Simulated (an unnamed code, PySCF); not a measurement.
## CClF3 (SMILES FC(F)(F)Cl): properties at several levels of theory

**Molecular properties.** Dipole moment: 0.40 D (CAM-B3LYP/def2-TZVP, PySCF) [1]. Dipole moment: 0.40 D (M06-2X/def2-TZVP, PySCF) [2]. Dipole moment: 0.21 D (PBE/def2-TZVP, PySCF) [1]. Highest occupied level: -11.51 eV (CAM-B3LYP/def2-TZVP, PySCF) [1]. Highest occupied level: -11.54 eV (M06-2X/def2-TZVP, PySCF) [2]. Highest occupied level: -8.44 eV (PBE/def2-TZVP, PySCF) [1]. Mean static polarisability: 26.6 bohr³ (CAM-B3LYP/def2-TZVP, PySCF) [1]. Mean static polarisability: 26.5 bohr³ (M06-2X/def2-TZVP, PySCF) [2]. Mean static polarisability: 27.8 bohr³ (PBE/def2-TZVP, PySCF) [1]. Orbital gap: 12.60 eV (CAM-B3LYP/def2-TZVP, PySCF) [1]. Orbital gap: 12.58 eV (M06-2X/def2-TZVP, PySCF) [2]. Orbital gap: 7.20 eV (PBE/def2-TZVP, PySCF) [1]. Atomisation energy: 435.1 kcal/mol (CCSD(T)/CBS(cc-pV(Q+d)Z,cc-pV(5+d)Z) + [CCSDT(Q) - CCSD(T)]/cc-pV(D+d)Z + core + X2C, the unnamed code) [3].

[1] gas phase, geometry B3LYP-D3(BJ)/def2-SVP. [2] gas phase, geometry r2SCAN-D4/def2-SVP. [3] electronic, to ground-state atoms. No spin-orbit coupling.

Each value carries the errors of the level beside it; levels differ from row to row.
